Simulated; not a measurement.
Pb (fcc (Cu type)), relaxed with PBEsol (plane waves, PAW): a = 4.935 Å, b = 4.935 Å, c = 4.935 Å, α = 90.00°, β = 90.00°, γ = 90.00°.

Task: The same phase is relaxed and computed with PBE in the same code. What is the cell now?

Result: a = 5.0412 Å, b = 5.0412 Å, c = 5.0412 Å, α = 90.00°, β = 90.00°, γ = 90.00°.

All cells were relaxed under the symmetry of their starts (and spin orders); stability against distortions was not tested throughout. Scalar-relativistic: spin–orbit coupling is off unless named, which matters more the heavier the elements.

Potentials: the earlier of the program's two PAW sets. The files were generated under PBE; for other functionals the program regenerates the frozen cores, and for LDA and PBEsol the local potential too.

The program is a plane-wave DFT code.
